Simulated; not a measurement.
A run. Input:

Input:
```yaml
crystal:
  lattice:
    - [1.7812599767, -1.9501626433, 0.0]
    - [1.7812599767, 1.9501626433, 0.0]
    - [0.0, 0.0, 4.0376047898]
  atoms:
    - { symbol: Al, position: [0.0, 0.0, 0.0] }
    - { symbol: V, position: [0.5, 0.5, 0.5] }
kpoints:
  mp_grid: { grid: [15, 15, 10] }
  band_path:
    path:
      - [[0.0, 0.0, 0.0], [-0.5, 0.5, 0.0], [-0.4585705385, 0.5414294615, 0.0]]  # Γ-Y-C_0
      - [[0.4585705385, 0.4585705385, 0.0], [0.0, 0.0, 0.0], [0.0, 0.0, 0.5], [0.4585705385, 0.4585705385, 0.5]]  # Σ_0-Γ-Z-A_0
      - [[-0.4585705385, 0.5414294615, 0.5], [-0.5, 0.5, 0.5], [-0.5, 0.5, 0.0]]  # E_0-T-Y
      - [[0.0, 0.0, 0.0], [0.0, 0.5, 0.0], [0.0, 0.5, 0.5], [0.0, 0.0, 0.5], [-0.5, 0.5, 0.5]]  # Γ-S-R-Z-T
    npoints: 10
hamiltonian:
  xc: r2scan
  pseudopotentials: { kind: paw }
scf:
  n_extra_bands: 8
  convergence: { dr2_threshold: 0.0000000001 }
  occupations: { method: gaussian, width: 0.1 }
checkpoint: { write: metal.run }
output:
  forces: true
  stress: true
  eigenvalues: true
  cutoff_correction: 700 eV
  dos:
    e_range: [-15.0, 12.0]
    de: 0.05
    nscf_kmesh: { grid: [23, 23, 15] }
    projected: { site_lists: { cell: [Al, V] } }
```

Output (shortened):

```
Pseudopotential: Al, paw, valence charge 3
Pseudopotential: V, paw, valence charge 13
Functional definition: r2SCAN
Crystal: 2 atoms, lattice volume = 28.051 Å³
Basis set: ecut = 500 eV, 711 PW (Γ), exchange–correlation on 80×80×120 points (64 copies of the dense FFT grid, shifted against one another)
Bands: 16, of which v1, the nominal top of the filled ones, is band 8 counted from 1 (7 counted from 0)
Symmetry: 8 space group operations
Space group: Cmmm (ITA 65), of the structure as read, at distance tolerance 3.0e-5 Å
k-points: 384 of 2250
SCF iter   1: F=—  HF=-3458.009588 eV  |F-HF|=—  |Δ(HF+E_count)|=         —  Δρ=1.59e-2  dr2=5.39e-2  dr2_τ=3.09e-2  ethr=1.77e-3  ⟨swp⟩=4.3  Hψ=27606  notcnv=0  defer=12
preconditioner: auto → none
SCF iter   2: F=—  HF=-3458.041866 eV  |F-HF|=—  |Δ(HF+E_count)|=   3.23e-2  Δρ=5.92e-3  dr2=7.54e-3  dr2_τ=7.57e-4  ethr=3.37e-4  ⟨swp⟩=3.0  Hψ=14112  notcnv=0  defer=853
SCF iter   3: F=—  HF=-3458.042102 eV  |F-HF|=—  |Δ(HF+E_count)|=   2.36e-4  Δρ=3.36e-3  dr2=2.38e-3  dr2_τ=1.09e-4  ethr=4.71e-5  ⟨swp⟩=2.3  Hψ=8225  notcnv=0  defer=853
SCF iter   4: F=—  HF=-3458.042431 eV  |F-HF|=—  |Δ(HF+E_count)|=   3.29e-4  Δρ=1.42e-3  dr2=3.06e-4  dr2_τ=3.06e-5  ethr=1.49e-5  ⟨swp⟩=1.4  Hψ=5580  notcnv=0  defer=853
SCF iter   5: F=—  HF=-3458.042532 eV  |F-HF|=—  |Δ(HF+E_count)|=   1.00e-4  Δρ=5.72e-4  dr2=5.37e-5  dr2_τ=3.74e-6  ethr=1.91e-6  ⟨swp⟩=1.7  Hψ=6253  notcnv=0  defer=853
SCF iter   6: F=—  HF=-3458.042550 eV  |F-HF|=—  |Δ(HF+E_count)|=   1.79e-5  Δρ=1.13e-4  dr2=2.15e-6  dr2_τ=1.36e-7  ethr=3.36e-7  ⟨swp⟩=2.2  Hψ=6557  notcnv=0  defer=853
SCF iter   7: F=—  HF=-3458.042543 eV  |F-HF|=—  |Δ(HF+E_count)|=   6.53e-6  Δρ=1.21e-5  dr2=2.05e-8  dr2_τ=1.25e-9  ethr=1.34e-8  ⟨swp⟩=2.8  Hψ=8271  notcnv=0  defer=853
SCF iter   8: F=-3458.042543 eV  HF=-3458.042543 eV  |F-HF|=1.36e-12  |Δ(HF+E_count)|=   8.89e-9  Δρ=8.43e-7  dr2=8.37e-11  dr2_τ=4.78e-12  ethr=1.00e-12  ⟨swp⟩=6.9  Hψ=27990  notcnv=0
SCF 1 converged in 8 iterations: F = -3458.042543 eV  dr2 = 8.37e-11
NSCF: frozen V_eff on 114 k-points
NSCF: frozen V_eff on 1152 k-points
SCF converged after 8 iterations
Free energy (F): -3458.042543 eV
Harris-Foulkes:  -3458.042543 eV  (|F-HF|=1.36e-12)
Internal energy: -3458.037161 eV  (E = F + TS)
E sigma→0 (E₀):  -3458.039852 eV
Entropy (-TS):   -0.005382 eV (-2.691 meV/atom)
Estimated correction to a cutoff of 700 eV: -0.001819 eV
Fermi energy:    12.744373 eV
--- Per-component energies (eV) ---
  E_band       = -191.021565
  E_kinetic    = 361.047092
  E_local      = -1343.880571  (includes V_loc(G=0)·N_el)
  E_nonlocal   = -35.049227
  E_hartree    = 619.364563
  E_xc         = -164.145874
  E_vxc        = -216.447789  (∫ρ·V_xc dr)
  E_paw        = -1595.163952  (= ΣΔE_a)
  E_vpaw       = -208.965919  (= ΣTr[D̂ρ^β])
  E_aug_tail   = 0.000174  (compensation charges beyond the density's cutoff)
  E_vtau       = 13.545326  (kinetic-family band-sum trace: ∫τ·v_τ [+ j·A + Jᵃ·Aᵃ] dr)
  E_ewald      = -1299.883477
  E_core_change = -0.325889  (= ΣΔE_core)
  E_smearing   = -0.005382  (= −TS)
  E_closure    =  0.000000  (closes the sum)
  Σ components = -3458.042543   (vs F -3458.042543, Δ=0.00e0)
  [band-id]    e_kinetic+e_local+e_nonlocal+2·e_hartree+e_vxc+e_vpaw+e_augmentation_tail+e_vtau = -191.021788   (vs E_band -191.021565, Δ=-2.24e-4)
--- Forces (eV/Å), atoms counted from 1 ---
  atom   1  Al     0.00000000     0.00000000     0.00000000
  atom   2  V      0.00000000     0.00000000     0.00000000
  max |Σ_I F_I| component: 0.0 eV/Å
--- Stress (GPa, compression-positive) ---
        0.011920       0.000000       0.000000
        0.000000      -0.008023       0.000000
        0.000000       0.000000      -0.011863
  P = ⅓ Tr σ = -0.0027 GPa (-0.027 kbar)
--- Band table (eV; the first three rows and the last of 384) ---
  k-point 0: bands = ["-53.9637", "-26.7893", "-26.3436", "-26.2773", "2.1560", "9.8412", "10.8898", "11.3455", "14.1768", "14.5350", "15.6059", "18.3081", "22.8325", "23.4759", "23.6720", "30.0869"]
  k-point 1: bands = ["-53.9637", "-26.7904", "-26.3436", "-26.2772", "2.2525", "9.3873", "10.9003", "11.5594", "14.1562", "14.5162", "15.6083", "18.6421", "22.7291", "23.6166", "23.8006", "29.9190"]
  k-point 2: bands = ["-53.9636", "-26.7932", "-26.3435", "-26.2772", "2.5329", "8.4638", "10.9281", "11.8639", "14.1032", "14.4679", "15.6136", "19.5238", "22.4725", "24.0229", "24.1726", "29.4496"]
  k-point 383: bands = ["-53.8206", "-26.8133", "-26.7701", "-26.6654", "9.3498", "9.5311", "10.4957", "14.0506", "14.5642", "16.0505", "16.0803", "16.7942", "17.3091", "18.0740", "18.4585", "21.8254"]
```

Cost: very roughly 50 core-seconds on shared cores.

The workflow started from a Materials Project entry (that database holds measured and hypothetical structures alike); the Crystallography Open Database copy checked does not list it. With Al and V taken as one species the cell has a higher symmetry (face-centred orthorhombic, a distorted fcc lattice), so it may be an ordered model of a mixed-site phase. Whether it is the stable phase at ambient conditions was not checked. Symmetry was held in the r²SCAN relaxation; its stability against distortions is not shown here. No spin polarisation was allowed.

Potentials: the later of the program's two PAW sets.

The program is a plane-wave DFT code.
